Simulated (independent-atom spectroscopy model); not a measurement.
## X-ray reflectivity of V / GaAs

Model calculation of the specular X-ray reflectivity by Parratt recursion with Névot-Croce roughness and Henke factors; no beam divergence or background; θ is the grazing angle of incidence, not 2θ. Photon energy 8047.8 eV; layers from the top.

```tsv
layer	density (g/cm³)	thickness (nm)	roughness of its top (nm)
V	5.63	50.1	0.84
GaAs	5.32	substrate	0.44
```

(θ (°), log₁₀ R): (0.070, -0.02), (0.090, -0.02), (0.110, -0.03), (0.130, -0.04), (0.150, -0.04), (0.170, -0.05), (0.190, -0.06), (0.210, -0.07), (0.230, -0.08), (0.250, -0.10), (0.270, -0.12), (0.290, -0.16), (0.310, -0.23), (0.330, -0.41), (0.350, -0.68), (0.370, -0.94), (0.390, -1.09), (0.410, -1.26), (0.430, -1.45), (0.450, -1.50), (0.470, -1.66), (0.490, -1.83), (0.510, -1.84), (0.530, -1.94), (0.550, -2.14), (0.570, -2.17), (0.590, -2.18), (0.610, -2.34), (0.630, -2.50), (0.650, -2.47), (0.670, -2.50), (0.690, -2.68), (0.710, -2.80), (0.730, -2.75), (0.750, -2.79), (0.770, -2.98), (0.790, -3.09), (0.810, -3.02), (0.830, -3.05), (0.850, -3.25)

The reflectivity stays below one half from 0.33° on. Away from its ends the grid shows 3 minima deeper than 0.02 in log₁₀ R, and log₁₀ R is -3.2 at 0.85°.
